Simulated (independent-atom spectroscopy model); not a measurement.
## X-ray fluorescence of SrAl₉Ni₂

Material: SrAl₉Ni₂, density 3.422 g/cm³ (from a DFT-relaxed cell). Calculated with the Sherman equation for a thick sample under monochromatic light: primary fluorescence only, ideal detector. Only a fixed set of main lines is modelled (Kα, Kβ; from Sc Lℓ, Lη, Lα, Lβ1-4,6,15, Lγ1-3; from Gd Mα and Mβ, which are rough), and Siegbahn partners within 80 eV are merged at their weighted mean. Lines under 1 keV or 0.3 % are left out.

Input settings:

```yaml
task: "xrf"
elements: ["Sr", "Al", "Ni"]
counts: [1, 9, 2]
density: 3.422   # g/cm^3
photon_energy: 17.479   # keV
incidence_angle: 45   # deg
take_off_angle: 45   # deg
```

Conditions: 17.479 keV photons, incidence 45°, take-off 45° from the surface.

```
energy (keV)  assignment  relative intensity  depth (μm)
       7.472    Ni Kα1,2                26.5          19
       8.265    Ni Kβ1,3                 4.3          23
      14.142    Sr Kα1,2               100.0          32
      15.832    Sr Kβ1,3                18.2          37
      16.085      Sr Kβ2                 2.4          38
```

The depth is the 1/e sampling depth of each line in this geometry.

No peak is listed for Al: its lines are not excited, lie outside the range or fall under the cut.
